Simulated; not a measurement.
## RuCN₃: from a guess to a relaxed structure

Theory: DFT PBE, scalar-relativistic, plane waves, PAW. Cutoff 420 eV, Gaussian smearing, Γ-centred meshes. Cell and atoms relax first on a coarse mesh, the cell is then made exact in the group found at 0.06 to 0.08 Å, and last on a converged mesh; the steps can't lower the symmetry of their start. Collinear spin, starting moments Ru 1.0 μB; the moments died out early, so the last step has no spin.

The cell of RuCN₃ is invented: species swapped into a database cell of Ag3SBr (Pm, No. 6), with N on the Ag sites, C on the S sites and Ru on the Br sites. The dimensions are guesses.

```cif
data_structure
_symmetry_space_group_name_H-M 'P 1'
_symmetry_Int_Tables_number 1
_cell_length_a 3.8503
_cell_length_b 3.7749
_cell_length_c 3.8965
_cell_angle_alpha 90.000
_cell_angle_beta 93.277
_cell_angle_gamma 90.000
_cell_volume 56.54
loop_
_atom_site_label
_atom_site_type_symbol
_atom_site_fract_x
_atom_site_fract_y
_atom_site_fract_z
_atom_site_occupancy
Ru1 Ru 0.99880 0.00000 0.00127 1
C1 C 0.49599 0.50000 0.48998 1
N1 N 0.50975 0.00000 0.63325 1
N2 N 0.39501 0.50000 0.98290 1
N3 N 0.98546 0.50000 0.39261 1
```

The zero of energy is the elements' standard structures at the same level (N₂ as a molecule); no fitted shifts are applied.

Q: Describe the relaxed structure.

A: The symmetry stays Pm (No. 6). The volume per atom shrinks by 7.7 %, from 11.3 to 10.4 Å³. The shortest distance goes from 1.94 Å (C–N) to 1.42 Å (C–N). The end is written in a standard setting, so origin, axes and order of atoms can differ from the start's. Conventional cell: a = 4.738 Å, b = 2.588 Å, c = 4.829 Å, β = 118.2°. Ru is surrounded by 5 N at 1.95–1.96 Å and 2 Ru at 2.59 Å; around C lie 2 N at 1.42–1.43 Å and 2 N at 1.56 Å; N on its first site has 2 C at 1.56 Å and 1 Ru at 1.95 Å; N on its second site is surrounded by 1 C at 1.42 Å and 2 Ru at 1.95 Å; N on its third site is surrounded by 1 C at 1.43 Å and 2 Ru at 1.96 Å.

```cif
data_structure
_symmetry_space_group_name_H-M 'Pm'
_symmetry_Int_Tables_number 6
_cell_length_a 4.7380
_cell_length_b 2.5879
_cell_length_c 4.8290
_cell_angle_alpha 90.000
_cell_angle_beta 118.184
_cell_angle_gamma 90.000
_cell_volume 52.19
loop_
_atom_site_label
_atom_site_type_symbol
_atom_site_symmetry_multiplicity
_atom_site_Wyckoff_symbol
_atom_site_fract_x
_atom_site_fract_y
_atom_site_fract_z
_atom_site_occupancy
Ru1 Ru 1 a 0.03616 0.00000 0.10979 1
C1 C 1 b 0.38301 0.50000 0.78048 1
N1 N 1 a 0.31990 0.00000 0.92151 1
N2 N 1 b 0.71006 0.50000 0.85101 1
N3 N 1 b 0.16587 0.50000 0.45221 1
```

Q: Give its energy and gap.

A: The formation energy is +0.74 eV/atom and the gap on the 8×12×8 mesh of the 5-atom cell is 0 eV (a metal).

A positive value: parting into the elements would lower its energy.

The last run used Gaussian smearing of 0.10 eV. The reference form of C is held partly by dispersion forces, which this level lacks. A later test with randomly moved atoms came back to the same energy, though modes that don't fit the test's cell weren't probed.

Run times: 3 of the runs behind this (inputs of 5 atoms; 1 unconverged or failed) lasted 78 s to 4 min of wall time each, on one thread of Intel Xeon Platinum 8488C (Sapphire Rapids). Launch command: `dft run input.yaml --threads 1 --pin off --max-ram 2560MiB --backend cpu --events-out ev --progress --plain --runs-dir out`. The hosts were shared, and the program was a development build.
